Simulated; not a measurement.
# MgTiSiO5 — 17O NMR of the central transition

Cell: a Materials Project structure (computed, not necessarily an observed phase).

Space group Cc (No. 9); a = 6.5379, b = 8.3796, c = 7.1606 Å, β = 114.79°.

| site | Wyckoff | site symmetry | x | y | z |
| --- | --- | --- | --- | --- | --- |
| Mg | 4a | 1 | 0.4952 | 0.3285 | 0.7455 |
| Ti | 4a | 1 | 0.4983 | 0.9930 | 0.4936 |
| Si | 4a | 1 | 0.4998 | 0.6732 | 0.7601 |
| O7 | 4a | 1 | 0.3886 | 0.7841 | 0.8835 |
| O8 | 4a | 1 | 0.6105 | 0.7839 | 0.6374 |
| O11 | 4a | 1 | 0.1777 | 0.9519 | 0.4220 |
| O12 | 4a | 1 | 0.8209 | 0.9502 | 0.1001 |
| O15 | 4a | 1 | 0.4978 | 0.9103 | 0.2615 |

One atom of each set is listed; the run and its k-mesh use a cell of 16 atoms with edges of 5.31, 5.31, 7.16 Å.

Level of theory: DFT, r2SCAN, plane waves and PAW, scalar-relativistic, 500 eV cutoff, Γ-centred 5×5×4 k-points, Fermi–Dirac smearing 0.02 eV.

17O has I = 5/2 and Q = -25.58 mb (Pyykkö 2018); at 23.5 T its Larmor frequency is ν₀ = 135.7 MHz. Only the quadrupole interaction is simulated: positions count from each site's isotropic chemical shift, and J coupling is left out, as are shift anisotropy and dipolar coupling, which fast spinning averages.

(1) Simulate the second-order pattern (fast magic-angle spinning, Gaussian broadening 0.03 kHz) of site O12 (1 Si at 1.62 Å, 1 Ti at 1.98 Å, 1 Mg at 2.20 Å; also 1 Mg at 3.35 Å).

Results:

(1) The calculation gives C_Q = -2.59 MHz and η = 0.87, so ν_Q = 0.388 MHz and the centre of gravity lies at -2.74 ppm (-0.371 kHz).

(offset (kHz), height): (-0.8801, 0), (-0.8501, 1), (-0.8202, 7), (-0.7902, 13), (-0.7602, 18), (-0.7302, 19), (-0.7002, 20), (-0.6702, 21), (-0.6402, 22), (-0.6102, 24), (-0.5803, 25), (-0.5503, 27), (-0.5203, 30), (-0.4903, 36), (-0.4603, 66), (-0.4303, 100), (-0.4003, 98), (-0.3704, 95), (-0.3404, 74), (-0.3104, 59), (-0.2804, 52), (-0.2504, 46), (-0.2204, 42), (-0.1904, 39), (-0.1605, 36), (-0.1305, 34), (-0.1005, 32), (-0.0705, 31), (-0.0405, 29), (-0.0105, 20), (0.0195, 2), (0.0495, 0)

At this cell the r2SCAN pressure is -5 GPa, so with r2SCAN the cell would shrink if it were relaxed. The entry's cell may itself be off. The largest force is 0.5 eV/Å, so the atoms aren't at the calculated equilibrium and relaxing them would move these values.

Timing: the run behind this (16 atoms in its input) needed 1.7 min (wall time) on one thread of Arm Neoverse V2. The command was `dft run input.yaml --threads 1 --pin off --max-ram 2560MiB --backend cpu --events-out ev --progress --plain --runs-dir out`. The host was shared, and the program was a development build.
